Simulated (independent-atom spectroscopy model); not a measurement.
Calculated thin-foil intensities (RBEB ionisation, xraylib yields and rates) for an ideal detector. Only a fixed set of main lines is modelled (Kα, Kβ; from Sc Lℓ, Lη, Lα, Lβ1-4,6,15, Lγ1-3; from Gd Mα and Mβ, which are rough), and Siegbahn partners within 80 eV are merged at their weighted mean. Lines under 0.5 % are left out. Conditions: 200 keV beam, spectrum up to 10 keV.

**Question.** Every element of the compound shows at least one peak. Which elements are present, and in what ratio?

| energy (keV) | relative intensity |
| --- | --- |
| 0.392 | 80.3 |
| 0.525 | 18.5 |
| 1.740 | 93.1 |
| 1.836 | 2.6 |
| 2.622 | 34.6 |
| 2.816 | 2.8 |
| 3.954 | 3.9 |
| 4.331 | 1.2 |
| 4.465 | 100.0 |
| 4.827 | 44.6 |
| 4.897 | 17.6 |
| 4.994 | 0.87 |
| 5.157 | 15.8 |
| 5.531 | 7.2 |
| 5.804 | 4.0 |

In this model the signal per atom, relative to the largest, is 0.464 for the peak at 0.392, 0.536 for the peak at 0.525, 0.897 for the peak at 1.740, 1.00 for the peak at 2.622, 0.964 for the peak at 4.465.

**Answer.** Ba₃Si₃N₅ClO. Assignments: 0.392 N Kα1,2, 0.525 O Kα1,2, 1.740 Si Kα1,2, 1.836 Si Kβ1,3, 2.622 Cl Kα1,2, 2.816 Cl Kβ1,3, 3.954 Ba Lℓ, 4.331 Ba Lη, 4.465 Ba Lα1,2, 4.827 Ba Lβ1, 4.897 Ba Lβ3,4, 4.994 Ba Lβ6, 5.157 Ba Lβ2,15, 5.531 Ba Lγ1, 5.804 Ba Lγ2,3. Intensity over signal per atom gives N 80.3/0.464 ≈ 170, O 18.5/0.536 ≈ 35, Si 93.1/0.897 ≈ 100, Cl 34.6/1.00 ≈ 35, Ba 100.0/0.964 ≈ 100, in the ratio 5 : 1 : 3 : 1 : 3.
